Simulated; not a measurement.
CoSi (P2_13), relaxed with PBEsol (plane waves, PAW): a = b = c = 4.3859 Å, α = β = γ = 90.00°.

```
Quantity              Value
--------------------  -----
ΔH_f (eV/atom)        -0.73
B₀ by P(V) fit (GPa)    240
```

Problem. The same phase is relaxed and computed with PBE in the same code. What are the cell and these values now?

Solution. a = b = c = 4.4309 Å, α = β = γ = 90.00°.

ΔH_f (eV/atom): -0.60
B₀ by P(V) fit (GPa): 217

All cells were relaxed under the symmetry of their starts (and spin orders); stability against distortions was not tested throughout. Named crystals with no word on spin ran without spin polarisation.

Potentials: the earlier of the program's two PAW sets. The files were generated under PBE; for other functionals the program regenerates the frozen cores, and for LDA and PBEsol the local potential too.

The program is a plane-wave DFT code.

Formation energies count from the lowest solids of the elements computed at the same level, not from gases.
